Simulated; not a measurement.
Task: LaSb (rock salt, Fm-3m) is relaxed with DFT-PBEsol with PAW potentials. What lattice parameters of the conventional cell result?

Result: a = 6.453 Å.

Task: Is it a metal or does it have a gap at this level?

Result: No gap at this level.

The workflow started from an entry of the Crystallography Open Database (COD). Whether it is the stable phase at ambient conditions was not checked. The cell was relaxed with PBEsol under the symmetry of its start; of distortions, only those at the zone centre were tested. Spin–orbit coupling is left out wherever it is not named.

Potentials: the later of the program's two PAW sets.
